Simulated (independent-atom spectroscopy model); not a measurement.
# X-ray reflectivity of Sc / SiC

Simulated: specular X-ray reflectivity by Parratt recursion with Névot-Croce roughness and Henke factors; no beam divergence or background; θ is the grazing angle of incidence, not 2θ. Photon energy 10000 eV; layers from the top.

| layer | density (g/cm³) | thickness (nm) | roughness of its top (nm) |
| --- | --- | --- | --- |
| Sc | 2.59 | 4.01 | 0.98 |
| SiC | 3.21 | substrate | 0.32 |

(θ (°), log₁₀ R): (0.100, -0.02), (0.150, -0.03), (0.200, -0.07), (0.250, -1.29), (0.300, -1.97), (0.350, -2.54), (0.400, -3.04), (0.450, -3.44), (0.500, -3.66), (0.550, -3.74), (0.600, -3.77), (0.650, -3.82), (0.700, -3.89), (0.750, -3.99), (0.800, -4.11), (0.850, -4.25), (0.900, -4.41), (0.950, -4.60), (1.000, -4.82), (1.050, -5.06), (1.100, -5.32), (1.150, -5.60), (1.200, -5.88), (1.250, -6.08), (1.300, -6.18), (1.350, -6.19), (1.400, -6.17), (1.450, -6.17), (1.500, -6.19), (1.550, -6.22), (1.600, -6.27), (1.650, -6.34), (1.700, -6.42), (1.750, -6.50), (1.800, -6.58), (1.850, -6.67), (1.900, -6.75), (1.950, -6.83), (2.000, -6.91), (2.050, -6.98), (2.100, -7.06), (2.150, -7.13), (2.200, -7.20), (2.250, -7.26), (2.300, -7.33), (2.350, -7.40), (2.400, -7.47), (2.450, -7.54), (2.500, -7.61), (2.550, -7.68)

The reflectivity stays below one half from 0.25° on. Away from its ends the grid shows no minima deeper than 0.02 in log₁₀ R, and log₁₀ R is -7.7 at 2.55°.
